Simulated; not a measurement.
V2OSTe:
```
V2OSTe
1.0
    3.88863     0.00000     0.00000
    0.00000     3.88863     0.00000
    0.00000     0.00000    33.00000
O V Te S
1 2 1 1
Cartesian
  0.00000   0.00000  16.97716
  0.00000   1.94432  16.73960
  1.94432   0.00000  16.73960
  1.94432   1.94432  14.75875
  1.94432   1.94432  18.24125
```
The run is spin-polarised; directions of the spins, atom by atom: 0 ↑ ↓ 0 0.
Free-standing layer in the xy plane with vacuum along z and no interaction between images.

Relaxed with PBE.

### Question
Tabulate the total density of states from plane-wave PAW PBE.

### Answer
States/eV per cell of 5 atoms, means over 0.25 eV bins, energy of the bin centre from the Fermi level.

```
E (eV)  total
------  -----
-7.85    0.66
-7.60    1.49
-7.35    2.14
-7.10    2.35
-6.85    1.74
-6.60    1.63
-6.35    1.69
-6.10    2.13
-5.85    6.28
-5.60    1.56
-5.35    0.99
-5.10    1.34
-4.85    0.00
-4.60    2.05
-4.35    2.67
-4.10    4.06
-3.85    3.29
-3.60    2.17
-3.35    5.93
-3.10    6.18
-2.85    5.53
-2.60    2.49
-2.35    2.38
-2.10    3.57
-1.85    4.08
-1.60    3.47
-1.35    0.40
-1.10    1.04
-0.85    2.75
-0.60    3.93
-0.35    3.44
-0.10    5.03
0.15     1.96
0.40     2.82
0.65     3.13
0.90     6.70
1.15     5.46
1.40     6.24
1.65     5.07
1.90     4.50
2.15     5.22
2.40     4.38
2.65     4.68
2.90     3.80
3.15     3.22
3.40     2.84
3.65     2.59
3.90     1.02
4.15     0.67
4.40     0.84
```

Space group P4mm (V2Se2O-type). The layer was typed in or built on a layer type; whether it exists free-standing was not checked. Symmetry was held in the PBE relaxation, as lowered by the spin order; its stability against distortions is not shown here. The final state is antiferromagnetic, chosen from 3 collinear starts compared on coarse meshes (ties went to the first, and starts can fall back to one state), not a proven ground state. No Hubbard U is applied. The compound may be a true metal, but semilocal functionals without U, or a wrong spin order, can also close a gap. Scalar-relativistic: spin–orbit coupling is off unless named, which matters more the heavier the elements.

Potentials: the later of the program's two PAW sets.
